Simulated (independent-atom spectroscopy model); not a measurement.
**X-ray reflectivity of Al₂O₃ / Si**

Model calculation of the specular X-ray reflectivity by Parratt recursion with Névot-Croce roughness and Henke factors; no beam divergence or background; θ is the grazing angle of incidence, not 2θ. Photon energy 8047.8 eV; layers from the top.

```csv
layer,density (g/cm³),thickness (nm),roughness of its top (nm)
Al₂O₃,3.67,4.78,0.28
Si,2.33,substrate,0.77
```

(θ (°), log₁₀ R): (0.100, -0.01), (0.150, -0.01), (0.200, -0.02), (0.250, -0.55), (0.300, -0.92), (0.350, -1.19), (0.400, -1.42), (0.450, -1.63), (0.500, -1.84), (0.550, -2.04), (0.600, -2.25), (0.650, -2.46), (0.700, -2.67), (0.750, -2.89), (0.800, -3.10), (0.850, -3.30), (0.900, -3.47), (0.950, -3.60), (1.000, -3.67), (1.050, -3.71), (1.100, -3.74), (1.150, -3.76), (1.200, -3.80), (1.250, -3.84), (1.300, -3.89), (1.350, -3.95), (1.400, -4.03), (1.450, -4.11), (1.500, -4.20), (1.550, -4.29), (1.600, -4.39), (1.650, -4.48), (1.700, -4.57), (1.750, -4.65), (1.800, -4.72), (1.850, -4.78), (1.900, -4.84), (1.950, -4.88), (2.000, -4.93), (2.050, -4.97), (2.100, -5.02), (2.150, -5.06), (2.200, -5.11), (2.250, -5.16), (2.300, -5.22), (2.350, -5.27), (2.400, -5.33), (2.450, -5.39), (2.500, -5.45), (2.550, -5.50)

The reflectivity stays below one half from 0.25° on. Away from its ends the grid shows no minima deeper than 0.02 in log₁₀ R, and log₁₀ R is -5.5 at 2.55°.
